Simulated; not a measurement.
ZrB2 (P6/mmm), relaxed and computed with several functionals (plane waves, PAW).

| functional | a (Å) | c (Å) | V (Å³/atom) | ΔH_f (eV/atom) | B₀ by P(V) fit (GPa) |
|---|---|---|---|---|---|
| LDA | 3.133 | 3.489 | 9.89 | -1.08 | 260 |
| PBE | 3.171 | 3.543 | 10.28 | -1.02 | 238 |
| r²SCAN | 3.167 | 3.552 | 10.29 | -1.07 | 242 |
| PBEsol | 3.155 | 3.507 | 10.08 | -1.08 | 250 |

All cells were relaxed under the symmetry of their starts (and spin orders); stability against distortions was not tested throughout. Named crystals with no word on spin ran without spin polarisation. Spin–orbit coupling is left out wherever it is not named.

Potentials: the earlier of the program's two PAW sets. The files were generated under PBE; for other functionals the program regenerates the frozen cores, and for LDA and PBEsol the local potential too.

The program is a plane-wave DFT code.

Formation energies count from the lowest solids of the elements computed at the same level, not from gases.
